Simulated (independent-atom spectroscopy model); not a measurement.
# Electron backscattering and penetration of Hf₃TePb₄O₁₃

Material: Hf₃TePb₄O₁₃, density 8.978 g/cm³ (from a DFT-relaxed cell). Monte Carlo simulation with 6000 electron tracks, free-atom Dirac elastic cross sections and the Joy-Luo stopping power; no straggling, secondaries or channelling.

Beam tilt 0° from the normal.

| beam (keV) | backscatter coefficient | mean exit energy / beam energy | depth holding 99 % of tracks (nm) | median deposition depth (nm) | radius holding 90 % of exits (nm) |
| --- | --- | --- | --- | --- | --- |
| 3 | 0.38 | 0.73 | 69 | 20 | 30 |
| 15 | 0.43 | 0.75 | 690 | 200 | 360 |
| 25 | 0.44 | 0.77 | 1500 | 450 | 790 |

Run: 0.94 s of CPU time on 1 thread of Intel(R) Xeon(R) Processor @ 2.60GHz (shared host), peak memory 0.87 GiB.
